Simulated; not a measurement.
## A decomposition energy, worked out: TiSnTe3

Theory: DFT PBE, scalar-relativistic, plane waves, PAW. All cells share a 420 eV cutoff and Γ-centred k meshes spaced at most about 0.3 Å⁻¹ (about 0.25 or finer for metals, 2π included). No spin polarisation.

Formation energies are uncorrected and refer to the elements' standard structures at the same level. The references include grey tin.

All energies are static (0 K, no zero-point motion). No dispersion correction is applied, so the spacing and binding between layers, chains or molecules are poorly described (TiTe2 P-3m1). Spin–orbit coupling, which can matter for Te, is left out. The reference form of Te is held partly by dispersion forces, which this level lacks.

A trial structure of TiSnTe3 (reached from: Pr3InN type (Pm-3m); relaxed: space group Pm-3m (No. 221), a = 5.377 Å) has a formation energy of -0.083 eV/atom. At its composition the lowest mixture among the elements and 15 reference phases computed alike (others may be missing) consists of these:

```csv
phase,source,ΔE_f (eV/atom)
SnTe (Fm-3m),Materials Project,-0.288
TiTe2 (P-3m1),Materials Project,-0.702
```

Question: Write the balanced decomposition and find its energy per atom, per formula unit and per mole of formula units.

Answer: Balancing Ti, Sn and Te gives TiSnTe3 → SnTe + TiTe2. The left side holds 5 atoms, and the products take 2/5 (SnTe) and 3/5 (TiTe2) of them. The mixture therefore lies at 2/5 × (-0.288) + 3/5 × (-0.702) = -0.536 eV/atom. The reaction energy is -0.536 − (-0.083) = -0.453 eV/atom. Times 5 atoms that is -2.265 eV per TiSnTe3, and times 96.485 it is -219 kJ per mole of TiSnTe3. Decomposition is downhill, so the trial structure is unstable against this mixture.
